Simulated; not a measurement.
MgF2 (rutile), relaxed and computed with several functionals (plane waves, PAW). Much of their spread follows the volume that each gives.

| functional | V (Å³/atom) | B₀ by P(V) fit (GPa) |
|---|---|---|
| PBE | 11.38 | 90.4 |
| HSE06 | 10.96 | 99.6 |
| r²SCAN | 10.85 | ? |
| LDA | 10.42 | 112 |
| PBEsol | 10.98 | 97.2 |

Fit a straight line to ln B₀ against ln V and predict the withheld value.

Least squares on the 4 shown rows: ln B₀ = -2.44 × ln V + (10.435), with a scatter of 1 %. For r²SCAN this gives 101. The run itself gave 104, outside the scatter: the line misses something about this case.

All cells were relaxed under the symmetry of their starts (and spin orders); stability against distortions was not tested throughout.

Potentials: the later of the program's two PAW sets.

The program is a plane-wave DFT code.
